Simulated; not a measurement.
Given:

NaI:
```xyz
2
Lattice="0.0000 3.2646 3.2646 3.2646 0.0000 3.2646 3.2646 3.2646 0.0000" Properties=species:S:1:pos:R:3 pbc="T T T"
Na     0.0000     0.0000     0.0000
I      3.2646     3.2646     3.2646
```

This is the PBE-relaxed structure.

**Question.** All from PBE (plane waves, PAW), unless another level is named. Estimate the band gap.

**Answer.** 3.58 eV (direct).

**Question.** Predict the formation energy from the elements (no fitted shifts).

**Answer.** -1.28 eV/atom.

**Question.** What about the valence-band maximum?

**Answer.** at Γ.

Space group Fm-3m (rock salt). Symmetry was held in the PBE relaxation. The references are the lowest solids computed at this level, not always the standard phases. Spin–orbit coupling is left out wherever it is not named.

Potentials: the later of the program's two PAW sets.
